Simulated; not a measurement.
# BN: computed property card

BN:
```
CELL_PARAMETERS angstrom
      2.59518     0.00000     0.00000
     -1.29759     2.24749     0.00000
      0.00000     0.00000     5.79885
ATOMIC_POSITIONS crystal
  B  0.50000 0.00000 0.50000
  B  0.00000 0.50000 0.16667
  B  0.50000 0.50000 0.83333
  N  0.50000 0.00000 0.00000
  N  0.00000 0.50000 0.66667
  N  0.50000 0.50000 0.33333
```

Space group P6_222 (No. 180); conventional cell a = b = 2.595 Å, c = 5.799 Å, α = β = 90.00°, γ = 120.00°.

Method: DFT-PBE+D3(BJ) with PAW potentials. Geometry: relaxed at this level of theory. Other levels are named where they apply.

### Cell and energy

| Property | Value |
|---|---|
| Volume per atom | 5.64 Å³ |
| Density | 3.66 g/cm³ |
| Formation energy from the elements (no fitted shifts) | -0.32 eV/atom |

### Electronic structure

| Item | Value |
|---|---|
| Band gap | 3.71 eV (indirect) |
| Valence-band maximum | at Γ |
| Conduction-band minimum | on the M–K line, 8 % of the way from M (6 equivalent valleys) |
| Smallest direct gap on the standard path | 6.25 eV |
| Electron effective mass | 0.33, 0.60, 0.69 mₑ (principal values) |
| Hole effective mass | 0.41, 2.4, 2.4 mₑ (principal values) |

### Mechanics

| Property | Value |
|---|---|
| Bulk modulus (Birch–Murnaghan fit) | 384 GPa |
| Pressure derivative B′ | 3.8 |

The start of the workflow was typed in or built on a structure type; neither database checked (COD, Materials Project) lists it. It is not the phase usual at ambient conditions (space group No. 186, 194, 216). The PBE+D3(BJ) relaxation kept the symmetry of its start; its stability against distortions is not shown here. The references are the lowest solids computed at this level, not always the standard phases (solids in place of the gases).

Potentials: the later of the program's two PAW sets.
